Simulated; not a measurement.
A scan (energy against volume; even scaling of the relaxed cell, symmetry kept) gave these values. All values below come from PBEsol (plane waves to 420 eV, PAW, scalar-relativistic).

- Bulk modulus B₀ (third-order Birch-Murnaghan fit) = 129 GPa
- Pressure derivative B₀′ (fit) = 5.5
- Equilibrium volume of the fit = 16.72 Å³/atom

### Question
Of these crystals, all scanned alike, which one is it?
A. Zr₃N₄ (space group Fd-3m)
B. Cu(IrS₂)₂ (spinel)
C. GeSe (rock salt)

### Answer
B, Cu(IrS₂)₂ (spinel). The others have, for the bulk modulus: GeSe 66.4 GPa, Zr3N4 217 GPa

All were relaxed with their symmetry unable to fall. Cu(IrS2)2 is run without spin polarisation. Spin-orbit coupling is left out. This structure of GeSe comes from the Materials Project and wasn't matched to a measured cell, so whether it has been observed is unchecked; the measured ambient cells at hand have space group No. 62. This structure of Zr3N4 comes from the Materials Project and wasn't matched to a measured cell, so whether it has been observed is unchecked; the measured ambient cells at hand have space group No. 220. Zr3N4 is run without spin polarisation.

(Under strain, the slope of the energy per volume gives the stress and its curvature an elastic modulus.)
